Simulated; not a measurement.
SiOs:
```
CELL_PARAMETERS angstrom
      2.93610     0.00000     0.00000
      0.00000     2.93610     0.00000
      0.00000     0.00000     2.93610
ATOMIC_POSITIONS crystal
  Si 0.50000 0.50000 0.50000
  Os 0.00000 0.00000 0.00000
```

Relaxed with r²SCAN. Special points in fractions of this cell's reciprocal vectors: Γ (0.000, 0.000, 0.000); X (0.000, 0.500, 0.000); M (0.500, 0.500, 0.000); R (0.500, 0.500, 0.500).

**Question.** List the band energies nearest the Fermi level at these points for r²SCAN in a plane-wave PAW code.

**Answer.** In eV from the Fermi level; about four levels below and three above (degenerate sets whole), none deeper than 8.9 eV; points with the same levels are listed once.

```json
[
 {"k": "Γ", "below": "-5.95 -5.95 -0.76 -0.76 -0.76", "above": "2.24 2.24 2.24"},
 {"k": "X", "below": "-4.77 -3.87 -3.87 -0.30", "above": "1.76 5.05 9.17 9.17"},
 {"k": "M", "below": "-5.07 -5.07 -2.82 -2.82", "above": "1.54 3.91 4.32"},
 {"k": "R", "below": "-8.19 -8.19 -8.19 -3.56", "above": "1.69 1.69 2.17 2.17 2.17"}
]
```

Space group Pm-3m (CsCl type). The first step of the workflow began from a Materials Project structure, measured or hypothetical; the Crystallography Open Database copy checked does not list it. COD files the formula under space group No. 198, so this cell is another polymorph or a model. Whether it is the stable phase at ambient conditions was not checked. Symmetry was held in the r²SCAN relaxation; its stability against distortions is not shown here. No spin polarisation was allowed. Spin–orbit coupling is left out wherever it is not named.

Potentials: the earlier of the program's two PAW sets.
